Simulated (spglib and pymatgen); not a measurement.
Film: AlPt3, Pm-3m (No. 221), a = b = c = 3.8899 Å, α = β = γ = 90.00°.

Substrate: SrTiO3, Pm-3m (No. 221), a = b = c = 3.9127 Å, α = β = γ = 90.00°; face (110).

### Question
Find a small coincidence cell for low-index faces of AlPt3 on SrTiO3 (110), and its misfit.

### Answer
This is not unique; one that fits is lattice matching after Zur and McGill, cells up to 250 Å², about 3 % in length and 1 % in angle, strain as put on the film; geometry alone, chemistry at the interface ignored.

```tsv
film face	film meshes	substrate meshes	area (Å²)	side 1 (Å)	side 2 (Å)	angle (°)	strain 1 (%)	strain 2 (%)
(001)	7	5	108.3	3.91	27.67	90.0	+0.6	+1.6
(110)	1	1	21.7	3.91	5.53	90.0	+0.6	+0.6
(111)	4	5	108.3	5.53	19.56	90.0	+0.6	+2.7
(211)	4	7	151.6	5.53	27.39	90.0	+0.6	+1.6
```

SrTiO3: Coordinates from mp-5229 of the Materials Project (computed, not measured).

The structure is the DFT-relaxed one (GGA, GGA+U or r2SCAN) of Materials Project entry mp-188. By spglib and pymatgen, symprec 0.01 Å.
